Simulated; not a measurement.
SrAgSF in space group P4/nmm (No. 129; Sr on 2c, Ag on 2b, S on 2c, F on 2a) under volume change, LDA in a plane-wave PAW code, shape and atoms relaxed at each volume.

```tsv
V (Å³/atom)	E − E(relaxed) (meV/atom)	P (GPa)	gap on the k-mesh (eV)
15.819	39.5	8.84	1.44
16.340	?	?	?
16.862	3.9	2.47	1.29
17.383	0.0	0.01	1.22
17.905	?	?	?
18.426	13.1	-3.83	1.07
18.948	28.1	-5.32	0.99
```

Question: What belongs in the gaps?

Answer: 
- 17.905, E − E(relaxed) (meV/atom): 3.5
- 17.905, P (GPa): -2.08
- 17.905, gap on the k-mesh (eV): 1.14
- 16.340, E − E(relaxed) (meV/atom): 16.5
- 16.340, P (GPa): 5.40
- 16.340, gap on the k-mesh (eV): 1.37

Question: What does a third-order Birch–Murnaghan fit give for V₀, B₀ and B′?

Answer: V₀ = 17.39 Å³/atom, B₀ = 75.3 GPa, B′ = 4.6.

Question: How does the gap respond to pressure near equilibrium?

Answer: dE_g/d ln V ≈ -2.5 eV, so dE_g/dP = −(dE_g/d ln V)/B₀ ≈ 33 meV/GPa (for the gap sampled on this mesh).

The workflow started from a Materials Project entry (that database holds measured and hypothetical structures alike); the Crystallography Open Database copy checked does not list it. Whether it is the stable phase at ambient conditions was not checked. The LDA relaxation kept the symmetry of its start; phonons on a q-mesh show no instability. The run is not spin-polarised. Spin–orbit coupling is left out wherever it is not named.

Potentials: the later of the program's two PAW sets.
